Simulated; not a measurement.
MoIr3 (Cu3Au type, Pm-3m) at seven volumes, PBEsol in a plane-wave PAW code, scaled uniformly. One row is withheld.

| V (Å³/atom) | P (GPa) |
|---|---|
| 12.954 | ? |
| 13.381 | 26.43 |
| 13.808 | 12.07 |
| 14.235 | 0.00 |
| 14.662 | -10.13 |
| 15.089 | -18.61 |
| 15.516 | -25.71 |

### Question
Fit the shown pressures and predict the withheld one.

### Answer
Third-order Birch–Murnaghan: P = (3/2)B₀(x^(7/2) − x^(5/2))[1 + (3/4)(B′ − 4)(x − 1)] with x = (V₀/V)^(2/3). Least squares on the six rows gives V₀ = 14.235 Å³/atom, B₀ = 367.7 GPa, B′ = 4.86. At V = 12.954, x = 1.0649 and P = 43.63 GPa. The run itself gave 43.51 GPa.

A made-up cell: these elements were put on the sites of a structure type; neither database checked (COD, Materials Project) lists it. COD files the formula under space group No. 194. Whether it is the stable phase at ambient conditions was not checked. The PBEsol relaxation kept the symmetry of its start; its stability against distortions is not shown here. The run is not spin-polarised. Spin–orbit coupling is left out wherever it is not named.

Potentials: the earlier of the program's two PAW sets. The files were generated under PBE; for other functionals the program regenerates the frozen cores, and for LDA and PBEsol the local potential too.
